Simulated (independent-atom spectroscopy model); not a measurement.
# Ion backscattering of Zr₄CN₃

Material: Zr₄CN₃, density 7.049 g/cm³ (from a DFT-relaxed cell). Simulated ion backscattering from a thin film (Rutherford cross sections with L'Ecuyer screening, mean atomic weights, no energy loss or resonances); ideal resolution, and atoms about as light as the ion give no peak.

Input settings:

```yaml
task: "rbs"
elements: ["Zr", "C", "N"]
counts: [4, 1, 3]
density: 7.049   # g/cm^3
ion: "He"
ion_energy: 2.0   # MeV
scattering_angle: 120   # deg
```

Conditions: 2 MeV ⁴He ions, scattering angle 120°.

| energy (keV) | assignment | relative intensity | kinematic factor | cross section (b/sr) |
| --- | --- | --- | --- | --- |
| 704 | C | 0.50 | 0.3518 | 0.0725 |
| 825 | N | 2.1 | 0.4127 | 0.102 |
| 1753 | Zr | 100.0 | 0.8766 | 3.65 |

Question: How do the shares of the listed intensity compare with the atomic fractions?

Answer: Zr: 97.5 % of the intensity, 50.0 % of the atoms; N: 2.0 % of the intensity, 37.5 % of the atoms; C: 0.5 % of the intensity, 12.5 % of the atoms. The Rutherford cross section grows roughly as Z².
